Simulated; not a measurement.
# AuCu3-type AcSb3

The computed numbers are results of PBEsol, scalar-relativistic (no spin polarisation) in a plane-wave PAW code at 600 eV, Γ-centred 6×6×6 mesh, 0.05 eV Gaussian smearing; PAW files: the program's generated set soft_2.

```
Ac Sb
1.0
     4.84956    0.00000    0.00000
     0.00000    4.84956    0.00000
     0.00000    0.00000    4.84956
Ac Sb
1 3
Direct
  0.00000 0.00000 0.00000
  0.00000 0.50000 0.50000
  0.50000 0.50000 0.00000
  0.50000 0.00000 0.50000
```

The structure was built from a prototype; whether the compound forms in it isn't claimed.

The cell above was scaled in volume, its shape and atoms being fixed by the lattice's symmetry. Energies are counted from the cell above.

The cell is relaxed to zero pressure at this level.

| V (Å³/atom) | ΔE (meV/atom) | P (GPa) |
| --- | --- | --- |
| 27.37 | 9.9 | 2.8 |
| 27.94 | 2.4 | 1.4 |
| 28.51 | 0.0 | 0.0 |
| 29.08 | 2.1 | -1.1 |
| 29.65 | 8.2 | -2.2 |

(1) What do the points give for the equilibrium volume, the bulk modulus and its pressure derivative (third-order Birch–Murnaghan)?

Answer:

(1) V0 = 28.52 Å³/atom, B0 = 63 GPa, B0′ = 5.0.

B0·V0 = 63.0 GPa × 28.52 Å³ = 11.21 eV/atom sets the scale: near the minimum ΔE ≈ ½ B0 V0 x², with x = V/V0 − 1, and a pressure of 0.6 GPa squeezes the volume by about 1 %. At the ends of the curve: x = −4.0 % predicts 9.1 meV/atom and the run gives 9.9; x = +4.0 % predicts 8.8 meV/atom and the run gives 8.2. The lopsidedness is anharmonic: atoms resist being pushed together more than being pulled apart.

These numbers lack spin–orbit coupling. The run is a metal.

Run times: 5 of the runs behind this (PBEsol single point; inputs of 4 atoms) needed 2.8 to 12 s of wall time each (median 3 s), on 4 threads of Arm Neoverse V1. Launch command: `dft run input.yaml --threads 4 --pin off --max-ram 4096MiB --backend cpu --events-out ev --progress --plain --runs-dir out`. The hosts were shared, and the program was a development build.
